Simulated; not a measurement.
**BePd: a vibration from a frozen displacement**

Computed with an electronic-structure code, DFT PBE, scalar-relativistic, plane waves, PAW. Settings: plane waves to 420 eV, k-mesh 16×16×16 (Γ-centred), Gaussian smearing 0.15 eV. No spin polarisation. Energies are free energies at this smearing, counted from the undisturbed cell; pressure is positive in compression.

The undisturbed cell (as given, not relaxed at this level; it stands at 3.1 GPa, and it needn't be the usual structure):

```
Be Pd
1.0
     2.81300    0.00000    0.00000
     0.00000    2.81300    0.00000
     0.00000    0.00000    2.81300
Be Pd
1 1
Direct
  0.00000 0.00000 0.00000
  0.50000 0.50000 0.50000
```

Every Pd atom is moved by x along the Cartesian unit vector (1.000, 0.000, 0.000); the cell and all other atoms stay fixed. The cell's volume is 22.26 Å³; the moved atoms weigh 106.420 u together and the others 9.012 u. Some rows repeat others by symmetry and weren't run.

```
  x (Å)  ΔE (meV/cell) total force on the moved atoms along the move (eV/Å) pressure (GPa)
-0.2000          83.75                                                0.8389          5.2537
-0.1750          64.10                                                0.7335          4.7442
-0.1500          47.08                                                0.6283          4.3004
-0.1000          20.91                                                0.4185          3.6138
-0.0500           5.23                                                0.2091          3.1995
 0.0000           0.00                                                0.0000          3.0610
 0.0500           5.23                                               -0.2091          3.1995
 0.1000          20.91                                               -0.4185          3.6138
 0.1500          47.08                                               -0.6283          4.3004
 0.1750          64.10                                               -0.7335          4.7442
 0.2000          83.75                                               -0.8389          5.2537
```

Question: What frequency belongs to this motion?

Answer: The force constant is k = −dF/dx = 4.182 eV/Å², from the parabola through x = -0.0500, 0 and 0.0500. In every cell the moved atoms swing against the rest, so the mass is μ = m₁m₂/(m₁ + m₂) = 8.309 u, and ν̃ = 521.5 cm⁻¹ × √(|k|/μ) = 370 cm⁻¹, at this cell's pressure of 3.1 GPa. To first order in x, and within 1 %, the force on every atom lies along the move and, within each of the two groups, in proportion to the atom's mass, so this is itself a mode at the zone centre of this cell.

Question: How far does the harmonic law reach?

Answer: At x = -0.200 Å, kx²/2 = 83.64 meV against the computed 83.75 meV (+0.1 %): the well is still close to harmonic there.

Question: The pressure changes with x². What does that say about the frequency under compression?

Answer: With E = k(V)x²/2, k ∝ V^(−2γ) and x scaling with the cell as V^(1/3), P − P0 = −∂E/∂V = (2γ − 2/3) ΔE/V. At x = 0.1000 Å, V(P − P0) = 22.26 × 0.55275 / 160.2 eV = 76.79 meV and ΔE = 20.91 meV, so γ = 1/3 + V(P − P0)/(2ΔE) = 2.17. This is the Grüneisen parameter of the motion under uniform scaling of the cell: shrinking the cell evenly by 1 % in volume raises the frequency by about 2.17 %.

In a metal these slopes depend on the k mesh and the smearing.

Timing: 6 of the runs behind this (PBE single point; inputs of 2 atoms) needed 2 to 5.4 s of wall time each (median 5.2 s), on one thread (processor not recorded). Launch command: `dft run input.yaml --threads 1 --pin off --max-ram 1228MiB --backend cpu --events-out ev --progress --plain --runs-dir out`. The program was a development build.
